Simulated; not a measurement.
ZnS (6H polytype, P6_3mc) under volume change, the unnamed program at the LDA level (PAW), shape and atoms relaxed at each volume.

```json
[
 {"V (Å³/atom)": "16.905", "E − E(relaxed) (meV/atom)": "48.1", "P (GPa)": "10.04", "gap on the k-mesh (eV)": "2.58"},
 {"V (Å³/atom)": "17.462", "E − E(relaxed) (meV/atom)": "20.1", "P (GPa)": "6.13", "gap on the k-mesh (eV)": "2.43"},
 {"V (Å³/atom)": "18.020", "E − E(relaxed) (meV/atom)": "4.8", "P (GPa)": "2.81", "gap on the k-mesh (eV)": "2.29"},
 {"V (Å³/atom)": "18.577", "E − E(relaxed) (meV/atom)": "0.0", "P (GPa)": "0.00", "gap on the k-mesh (eV)": "2.15"},
 {"V (Å³/atom)": "19.134", "E − E(relaxed) (meV/atom)": "4.3", "P (GPa)": "-2.39", "gap on the k-mesh (eV)": "2.01"},
 {"V (Å³/atom)": "19.692", "E − E(relaxed) (meV/atom)": "16.2", "P (GPa)": "-4.42", "gap on the k-mesh (eV)": "1.89"},
 {"V (Å³/atom)": "20.249", "E − E(relaxed) (meV/atom)": "34.7", "P (GPa)": "-6.14", "gap on the k-mesh (eV)": "1.77"}
]
```

Q: What does a third-order Birch–Murnaghan fit give for V₀, B₀ and B′?

A: V₀ = 18.58 Å³/atom, B₀ = 86.3 GPa, B′ = 4.4.

Q: How does the gap respond to pressure near equilibrium?

A: dE_g/d ln V ≈ -4.5 eV, so dE_g/dP = −(dE_g/d ln V)/B₀ ≈ 53 meV/GPa (for the gap sampled on this mesh).

The workflow started from a Materials Project entry (that database holds measured and hypothetical structures alike). Its sites differ from those of the usual phase in this space group: another stacking or structure type. The LDA relaxation kept the symmetry of its start; its stability against distortions is not shown here.

Potentials: the later of the program's two PAW sets.
